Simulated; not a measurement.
NiGe in space group Pnma (No. 62; Ni on 4c, Ge on 4c) at seven volumes, r²SCAN (plane waves, PAW), shape and atoms relaxed at each. One row is withheld.

| V (Å³/atom) | P (GPa) |
|---|---|
| 12.109 | ? |
| 12.509 | 10.44 |
| 12.908 | 4.74 |
| 13.307 | 0.00 |
| 13.706 | -4.02 |
| 14.105 | -7.41 |
| 14.505 | -10.25 |

Task: Fit the shown pressures and predict the withheld one.

Result: Third-order Birch–Murnaghan: P = (3/2)B₀(x^(7/2) − x^(5/2))[1 + (3/4)(B′ − 4)(x − 1)] with x = (V₀/V)^(2/3). Least squares on the six rows gives V₀ = 13.306 Å³/atom, B₀ = 145.8 GPa, B′ = 4.76. At V = 12.109, x = 1.0649 and P = 17.21 GPa. The run itself gave 17.27 GPa.

The r²SCAN relaxation kept the symmetry of its start. No spin polarisation was allowed.

Potentials: the earlier of the program's two PAW sets. The files were generated under PBE; for other functionals the program regenerates the frozen cores, and for LDA and PBEsol the local potential too.
